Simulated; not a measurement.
**Calculated field gradients at the nuclei for NbSi2**

The cell is an entry of the Crystallography Open Database (COD), taken as it stands.

```cif
data_NbSi2
_symmetry_space_group_name_H-M 'P6_222'
_symmetry_Int_Tables_number 180
_cell_length_a 4.8190
_cell_length_b 4.8190
_cell_length_c 6.5920
_cell_angle_alpha 90.000
_cell_angle_beta 90.000
_cell_angle_gamma 120.000
loop_
_atom_site_label
_atom_site_type_symbol
_atom_site_symmetry_multiplicity
_atom_site_Wyckoff_symbol
_atom_site_fract_x
_atom_site_fract_y
_atom_site_fract_z
Nb Nb 3 d 0.5000 0.0000 0.5000
Si Si 6 j 0.1599 0.3198 0.5000
```

One atom of each set is listed.

The numbers come from a DFT calculation (PBE, plane waves and PAW, scalar-relativistic, 420 eV cutoff, Γ-centred 7×7×5 k-points, Fermi–Dirac smearing 0.05 eV).

Conventions: |V_zz| ≥ |V_yy| ≥ |V_xx|, η = (V_xx − V_yy)/V_zz, C_Q = eQV_zz/h.

⁹³Nb: I = 9/2, Q = -320.0 mb. Q values from Pyykkö, Mol. Phys. 116, 1328 (2018).

| site | atoms | first shell | V_zz (10²¹ V/m²) | η | C_Q (MHz) |
| --- | --- | --- | --- | --- | --- |
| Nb | 3 | 10 Si at 2.62–2.84 Å, 4 Nb at 3.26 Å | 2.54 | 0.68 | -19.7 |
| Si | 6 | 5 Si at 2.57–2.84 Å, 5 Nb at 2.62–2.84 Å; also 2 Si at 3.19 Å | -2.82 | 0.52 | – |

Si has no stable isotope with a ground-state quadrupole moment in the table, so no C_Q is given.

With no gap above 0.1 eV, as in a metal, the gradients can converge slowly in k. Without spin–orbit coupling (the program notes it for Nb) the gradients can shift by some per cent, and by up to a factor of two, as the program warns.

The run took 18 s of wall time (18 s of CPU time) and 0.43 GiB at its peak, on 1 thread of Arm Neoverse V2 (aarch64; 28 cores open to the job, memory cap 3.0 GiB, no GPU), a shared host with a load of 0.7 a core.
